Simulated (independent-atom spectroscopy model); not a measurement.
Ce₂Ge₅Ir₃: X-ray fluorescence

Material: Ce₂Ge₅Ir₃, density 10.866 g/cm³ (from a DFT-relaxed cell). Calculated with the Sherman equation for a thick sample under monochromatic light: primary fluorescence only, ideal detector. Only a fixed set of main lines is modelled (Kα, Kβ; from Sc Lℓ, Lη, Lα, Lβ1-4,6,15, Lγ1-3; from Gd Mα and Mβ, which are rough), and Siegbahn partners within 80 eV are merged at their weighted mean. Lines under 1 keV or 0.3 % are left out.

Input settings:

```yaml
task: "xrf"
elements: ["Ce", "Ge", "Ir"]
counts: [2, 5, 3]
density: 10.866   # g/cm^3
photon_energy: 17.479   # keV
incidence_angle: 45   # deg
take_off_angle: 45   # deg
```

Conditions: 17.479 keV photons, incidence 45°, take-off 45° from the surface.

```tsv
energy (keV)	assignment	relative intensity	depth (μm)
1.979	Ir Mα1,2	0.99	0.32
2.052	Ir Mβ	0.43	0.33
4.838	Ce Lα1,2	2.0	1.2
5.263	Ce Lβ1	1.4	1.4
5.363	Ce Lβ3	0.46	1.5
5.613	Ce Lβ2,15	0.44	1.6
8.041	Ir Lℓ	2.4	2.4
9.167	Ir Lα1,2	61.8	3.0
9.650	Ir Lη	1.1	3.3
9.876	Ge Kα1,2	100.0	3.4
10.510	Ir Lβ4	5.7	3.7
10.525	Ir Lβ6	0.91	3.7
10.708	Ir Lβ1	45.6	3.8
10.868	Ir Lβ3	7.1	3.9
10.919	Ir Lβ2,15	14.7	3.9
10.980	Ge Kβ1,3	16.7	4.0
11.101	Ge Kβ2	0.37	4.0
12.513	Ir Lγ1	6.8	3.0
12.841	Ir Lγ2	1.1	2.8
12.924	Ir Lγ3	1.4	2.8
```

The depth is the 1/e sampling depth of each line in this geometry.
